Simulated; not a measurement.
GaGeO₃:
```yaml
crystal:
  lattice:
    - [3.45231, 0.00000, 0.00000]
    - [0.00000, 3.45231, 0.00000]
    - [0.00000, 0.00000, 4.68886]
  atoms:
    - { symbol: Ga, position: [0.50000, 0.50000, 0.61424] }
    - { symbol: Ge, position: [0.00000, 0.00000, 0.20944] }
    - { symbol: O, position: [0.00000, 0.50000, 0.43596] }
    - { symbol: O, position: [0.50000, 0.00000, 0.43596] }
    - { symbol: O, position: [0.50000, 0.50000, 0.99460] }
```

Relaxed with LDA. Special points in fractions of this cell's reciprocal vectors: Γ (0.000, 0.000, 0.000); X (0.000, 0.500, 0.000); M (0.500, 0.500, 0.000); Z (0.000, 0.000, 0.500); R (0.000, 0.500, 0.500); A (0.500, 0.500, 0.500).

Q: List the band energies nearest the Fermi level at these points for plane-wave PAW LDA.

A: In eV from the Fermi level; about four levels below and three above (degenerate sets whole), none deeper than 8.9 eV; points with the same levels are listed once.

| k | below | above |
|---|---|---|
| Γ | -2.41 -2.41 -1.63 -1.63 -1.57 | 3.30 4.55 7.10 7.10 |
| X | -4.74 -3.71 -2.08 -1.42 | 1.00 4.17 6.15 |
| M | -2.92 -2.92 -1.64 -1.41 -1.14 | 5.83 6.57 6.57 |
| Z | -2.54 -2.54 -1.89 -1.89 -0.87 | 2.40 5.17 7.29 7.29 |
| R | -4.53 -2.62 -2.27 -1.77 | 0.82 5.56 5.60 |
| A | -1.74 -1.74 -1.41 -1.14 | 5.98 6.32 6.32 |

Space group P4mm. The start of the workflow was typed in or built on a structure type; neither database checked (COD, Materials Project) lists it. Its standing as an ambient phase is unchecked. The LDA relaxation kept the symmetry of its start; whether a distortion lowers the energy is not shown. With an odd number of electrons in the cell and no spin polarisation, the count alone makes it a metal. Scalar-relativistic: spin–orbit coupling is off unless named, which matters more the heavier the elements.

Potentials: the earlier of the program's two PAW sets. The files were generated under PBE; for other functionals the program regenerates the frozen cores, and for LDA and PBEsol the local potential too.
